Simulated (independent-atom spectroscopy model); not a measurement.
**CaMnBi₂: calculated X-ray and electron spectroscopy data**

Density 7.594 g/cm³ (from a cell in the Crystallography Open Database); formula mass 513 g/mol; mass fractions Ca 7.8 %, Mn 10.7 %, Bi 81.5 %.

**Photoelectron survey.** Simulated without chemical shifts from Dirac-Slater cross sections, dipole angular factors and TPP-2M paths; analyser transmission is flat. The TPP-2M gap parameter is set to 0, which shortens the paths if the solid is an insulator. Listed are full shells bound by more than 14 eV, with kinetic energy above 150 eV and area above 1 % of the strongest (a doublet is listed only if both partners pass the cuts on binding and kinetic energy, and then whole if its stronger partner passes 1 %); Auger lines and the 2s levels of N, O and F are left out, and shallow levels are bands in real solids.

Conditions: photon energy 1253.6 eV, 60° between source and analyser.

```csv
binding energy (eV),assignment,relative intensity
23.8,Bi 5d5/2,11.6
25.4,Ca 3p,2.0
26.9,Bi 5d3/2,8.0
44.3,Ca 3s,1.3
47.2,Mn 3p,5.4
82.3,Mn 3s,2.3
92.6,Bi 5p3/2,8.8
119.0,Bi 5p1/2,3.2
157.0,Bi 4f7/2,100.0
159.3,Bi 5s,3.4
162.3,Bi 4f5/2,77.9
346.2,Ca 2p3/2,10.7
349.7,Ca 2p1/2,5.5
438.4,Ca 2s,6.9
440.1,Bi 4d5/2,62.4
464.0,Bi 4d3/2,40.3
638.7,Mn 2p3/2,21.3
649.9,Mn 2p1/2,10.8
678.8,Bi 4p3/2,23.1
769.1,Mn 2s,7.5
805.2,Bi 4p1/2,5.6
939.0,Bi 4s,4.7
```

**Electron-excited X-ray lines.** Calculated thin-foil intensities (RBEB ionisation, xraylib yields and rates) for an ideal detector. Only a fixed set of main lines is modelled (Kα, Kβ; from Sc Lℓ, Lη, Lα, Lβ1-4,6,15, Lγ1-3; from Gd Mα and Mβ, which are rough), and Siegbahn partners within 80 eV are merged at their weighted mean. Lines under 0.5 % are left out.

Conditions: 300 keV beam, spectrum up to 20 keV.

```
energy (keV)  assignment  relative intensity
       0.556       Mn Lℓ                 2.6
       0.568       Mn Lη                0.75
       0.637    Mn Lα1,2                19.2
       0.648      Mn Lβ1                 5.9
       0.720    Mn Lβ3,4                 1.2
       2.422    Bi Mα1,2               100.0
       2.525       Bi Mβ                51.0
       3.690    Ca Kα1,2                30.7
       4.013    Ca Kβ1,3                 3.9
       5.895    Mn Kα1,2                31.9
       6.490    Mn Kβ1,3                 4.3
       9.419       Bi Lℓ                 3.4
      10.731      Bi Lα2                 6.5
      10.839      Bi Lα1                57.5
      11.712       Bi Lη                0.60
      12.480      Bi Lβ6                0.85
      12.691      Bi Lβ4                 2.9
      12.976   Bi Lβ2,15                12.4
      13.024      Bi Lβ1                22.1
      13.211      Bi Lβ3                 3.1
      15.248      Bi Lγ1                 4.6
      15.582      Bi Lγ2                0.75
      15.709      Bi Lγ3                0.88
```

**X-ray fluorescence.** Calculated with the Sherman equation for a thick sample under monochromatic light: primary fluorescence only, ideal detector. Only a fixed set of main lines is modelled (Kα, Kβ; from Sc Lℓ, Lη, Lα, Lβ1-4,6,15, Lγ1-3; from Gd Mα and Mβ, which are rough), and Siegbahn partners within 80 eV are merged at their weighted mean. Lines under 1 keV or 0.3 % are left out.

Conditions: 17.479 keV photons, incidence 90°, take-off 30° from the surface.

| energy (keV) | assignment | relative intensity | depth (μm) |
| --- | --- | --- | --- |
| 2.422 | Bi Mα1,2 | 3.0 | 0.73 |
| 2.525 | Bi Mβ | 1.9 | 0.79 |
| 5.895 | Mn Kα1,2 | 2.3 | 1.3 |
| 6.490 | Mn Kβ1,3 | 0.38 | 1.6 |
| 9.419 | Bi Lℓ | 4.6 | 3.1 |
| 10.731 | Bi Lα2 | 11.2 | 4.0 |
| 10.839 | Bi Lα1 | 100.0 | 4.0 |
| 11.712 | Bi Lη | 2.0 | 4.6 |
| 12.480 | Bi Lβ6 | 1.9 | 5.1 |
| 12.691 | Bi Lβ4 | 6.6 | 5.2 |
| 12.976 | Bi Lβ2,15 | 28.6 | 5.4 |
| 13.024 | Bi Lβ1 | 84.3 | 5.4 |
| 13.211 | Bi Lβ3 | 7.4 | 5.5 |
| 15.248 | Bi Lγ1 | 14.0 | 4.3 |
| 15.582 | Bi Lγ2 | 1.5 | 4.5 |
| 15.709 | Bi Lγ3 | 1.8 | 4.6 |

The depth is the 1/e sampling depth of each line in this geometry.

**Core-loss edges.** Simulated for a thin specimen: atoms × partial cross section (first Born approximation, Dirac-Hartree-Slater continuum), single scattering, no white lines or giant resonances. Listed are K, p, d and f edges from 35 to 3200 eV; where a pair is split by more than 0.35 of the window only the lower edge is given, and overlap of windows is ignored.

Conditions: 80 keV beam, collection semi-angle 20 mrad, window 50 eV.

| edge (eV) | assignment | relative intensity | cross section (b) |
| --- | --- | --- | --- |
| 47 | Mn M2,3 | 81.0 | 48800 |
| 93 | Bi O3 | 100.0 | 30100 |
| 157 | Bi N6,7 | 20.9 | 6280 |
| 346 | Ca L2,3 | 19.0 | 11400 |
| 440 | Bi N5 | 2.8 | 846 |
| 639 | Mn L2,3 | 4.4 | 2630 |
| 679 | Bi N3 | 1.2 | 366 |
| 2580 | Bi M5 | 0.15 | 45.8 |
| 3177 | Bi M3 | 0.028 | 8.32 |
